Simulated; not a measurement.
Ga: one structure

This cell was written in a non-standard basis with a shifted origin.

```xyz
2
Lattice="-2.8884 -2.8884 0.0000 0.0000 -2.8884 2.8884 2.8884 5.7768 2.8884" Properties=species:S:1:pos:R:3 pbc="T T T"
Ga     1.8042     3.7819     2.2277
Ga     0.3600     2.3377     3.6719
```

Problem. Find the space group, the conventional cell and the occupied Wyckoff positions.

Solution. Cubic, point group m-3m, Pearson symbol cF8, diamond structure; the primitive cell holds 2 atoms. Sites, in one of the equivalent choices of origin:

Space group Fd-3m, origin choice 1 (No. 227); a = b = c = 5.7768 Å, α = β = γ = 90.00°

```
atom  site  symmetry       x       y       z
----  ----  --------  ------  ------  ------
Ga      8a      -43m  0.0000  0.0000  0.0000
```

Cell and atoms are relaxed ones (r2SCAN, not spin-polarised, no dispersion term). These elements were put into this structure type; it need not be a real phase. By spglib and pymatgen, symprec 0.01 Å.
